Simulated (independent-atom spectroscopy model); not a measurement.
**Angle-resolved photoemission from 0.49 nm Si on InP**

Calculated: angle-resolved photoelectron peak ratio of a uniform film on a substrate, with effective attenuation lengths from TPP-2M inelastic mean free paths (nominal band gaps) corrected for elastic scattering by the single-scattering albedo, Dirac-Hartree-Slater cross sections, magic-angle geometry in the dipole approximation. Angles are from the surface normal. Film Si (2.23 g/cm³) on InP (4.81 g/cm³), photon energy 1486.7 eV, peaks Si 2s (film) and In 3d5/2 (substrate).

Attenuation lengths: 2.78 nm for the film peak in the film, 2.25 nm for the substrate peak in the film and 1.98 nm in the substrate.

The ratio is R = R∞·[1 − exp(−d/(L_f cos θ))]/exp(−d/(L_s cos θ)), with L_f and L_s the first two lengths and R∞ = 0.2474 the ratio of the bulk signals, which holds the third.

```csv
emission angle (°),film/substrate ratio
0,0.0496
10,0.0505
20,0.0533
30,0.0585
40,0.0675
45,0.0741
50,0.0831
55,0.0955
```
